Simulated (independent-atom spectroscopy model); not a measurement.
## X-ray reflectivity of CeO₂ / Al₂O₃

Simulated: specular X-ray reflectivity by Parratt recursion with Névot-Croce roughness and Henke factors; no beam divergence or background; θ is the grazing angle of incidence, not 2θ. Photon energy 6930.3 eV; layers from the top.

```
layer  density (g/cm³)  thickness (nm)  roughness of its top (nm)
 CeO₂             6.91            2.04                       0.14
Al₂O₃             3.95       substrate                       0.68
```

(θ (°), log₁₀ R): (0.100, -0.03), (0.150, -0.05), (0.200, -0.07), (0.250, -0.09), (0.300, -0.13), (0.350, -0.64), (0.400, -1.11), (0.450, -1.38), (0.500, -1.58), (0.550, -1.75), (0.600, -1.88), (0.650, -2.00), (0.700, -2.11), (0.750, -2.21), (0.800, -2.30), (0.850, -2.39), (0.900, -2.48), (0.950, -2.56), (1.000, -2.63), (1.050, -2.71), (1.100, -2.79), (1.150, -2.86), (1.200, -2.93), (1.250, -3.01), (1.300, -3.08), (1.350, -3.15), (1.400, -3.22), (1.450, -3.29), (1.500, -3.36), (1.550, -3.43), (1.600, -3.50), (1.650, -3.57), (1.700, -3.64), (1.750, -3.70), (1.800, -3.77), (1.850, -3.83), (1.900, -3.89), (1.950, -3.95), (2.000, -4.01), (2.050, -4.07), (2.100, -4.12), (2.150, -4.18), (2.200, -4.23), (2.250, -4.28), (2.300, -4.32), (2.350, -4.37), (2.400, -4.41), (2.450, -4.45), (2.500, -4.49), (2.550, -4.52)

The reflectivity stays below one half from 0.35° on. Away from its ends the grid shows no minima deeper than 0.02 in log₁₀ R, and log₁₀ R is -4.5 at 2.55°.
